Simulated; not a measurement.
BaF$_{2}$ (fluorite, space group No. 225) under volume change, plane-wave PAW PBE, scaled uniformly.

| V (Å³/atom) | E − E(relaxed) (meV/atom) | P (GPa) | gap on the k-mesh (eV) |
|---|---|---|---|
| 18.481 | 33.3 | 6.37 | 7.15 |
| 19.090 | 14.0 | 3.87 | 7.01 |
| 19.700 | 3.3 | 1.77 | 6.87 |
| 20.309 | 0.0 | 0.00 | 6.73 |
| 20.918 | 2.9 | -1.48 | 6.60 |
| 21.527 | 11.0 | -2.74 | 6.47 |
| 22.137 | 23.4 | -3.79 | 6.35 |

### Question
What does a third-order Birch–Murnaghan fit give for V₀, B₀ and B′?

### Answer
V₀ = 20.31 Å³/atom, B₀ = 53.9 GPa, B′ = 4.7.

### Question
How does the gap respond to pressure near equilibrium?

### Answer
dE_g/d ln V ≈ -4.4 eV, so dE_g/dP = −(dE_g/d ln V)/B₀ ≈ 82 meV/GPa (for the gap sampled on this mesh).

Space group Fm-3m (fluorite). The cell was relaxed with PBE under the symmetry of its start. Scalar-relativistic: spin–orbit coupling is off unless named, which matters more the heavier the elements.

Potentials: the later of the program's two PAW sets.
